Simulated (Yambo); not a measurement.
Yambo run on MgS (zinc blende, space group F-43m, No. 216). The wavefunctions come from this Quantum ESPRESSO step (PBE, PseudoDojo standard norm-conserving files, scalar-relativistic):

```
&CONTROL
  calculation = 'nscf'
  pseudo_dir = './pseudo'
  outdir = './out'
/
&SYSTEM
  ibrav = 0
  nat = 2
  ntyp = 2
  ecutwfc = 84.0
  ecutrho = 336.0
  occupations = 'fixed'
  force_symmorphic = .true.
  nbnd = 103
/
&ELECTRONS
  conv_thr = 2e-09
  diago_full_acc = .true.
  diago_thr_init = 1e-08
/
ATOMIC_SPECIES
Mg 24.3050 Mg.upf
S 32.0600 S.upf
CELL_PARAMETERS angstrom
  0.000000000000   2.833120000000   2.833120000000
  2.833120000000   0.000000000000   2.833120000000
  2.833120000000   2.833120000000   0.000000000000
ATOMIC_POSITIONS crystal
Mg   0.000000000000   0.000000000000   0.000000000000
S   0.250000000000   0.250000000000   0.250000000000
K_POINTS automatic
4 4 4 0 0 0
```

Yambo input:

```
rim_cut
gw0
dyson
el_el_corr
HF_and_locXC
ppa
em1d
RandQpts= 1000000
RandGvec= 1 Ry
EXXRLvcs= 84 Ry
VXCRLvcs= 336 Ry
Chimod= "HARTREE"
% BndsRnXp
 5 | 100 |
%
NGsBlkXp= 10 Ry
% LongDrXp
 1.0 | 1.0 | 1.0 |
%
PPAPntXp= 27.2114 eV
% GbndRnge
 1 | 100 |
%
GTermKind= "BG"
DysSolver= "n"
ExtendOut
% QPkrange
 1 | 1 | 8 | 9 |
 3 | 3 | 8 | 9 |
 7 | 7 | 8 | 9 |
 8 | 8 | 8 | 9 |
%
```

k points by index: 1 = Γ, 3 = L, 7 = X, 8 = W.

Table of the .qp output:

```
#    K-point    Band    Eo [eV]    E [eV]    E-Eo [eV]    Vxc [eV]    Vnlxc [eV]    Sc|Eo [eV]    Sc|E [eV]    dSc/dw|Eo [eV]    Re(Z)    Im(Z)
#
    1    8    0.000000    -1.313763    -1.313763    -12.96906    -16.25982    1.614890    1.976994    -7.499339    0.783944    -0.001576
    1    9    3.440550    3.871443    0.430893    -8.909942    -4.992189    -3.393909    -3.486859    -5.868139    0.822603    -0.001391
    3    8    -0.325960    -1.661988    -1.336028    -12.82049    -16.23363    1.706465    2.077119    -7.548449    0.782837    -0.001603
    3    9    5.103259    5.760509    0.657250    -9.168756    -4.891809    -3.478427    -3.619697    -5.847571    0.823114    -0.001406
    7    8    -1.027438    -2.429792    -1.402355    -12.29621    -15.96416    1.871986    2.265599    -7.636868    0.780850    -0.001665
    7    9    3.890470    4.268369    0.377899    -7.443721    -3.730558    -3.257737    -3.335264    -5.580564    0.829817    -0.001390
    8    8    -1.317119    -2.713117    -1.395998    -11.75303    -15.37588    1.838898    2.226848    -7.561237    0.782548    -0.001679
    8    9    5.537164    5.935799    0.398635    -8.354494    -4.383353    -3.483824    -3.572507    -6.051426    0.818070    -0.001484
```
(The two width columns are left out.) Convergence of these settings isn't established.

Geometry of the Materials Project entry, not relaxed at this level.

This is not the ordinary phase of the substance; no match was found in the copy of COD used, and its stability was not checked.
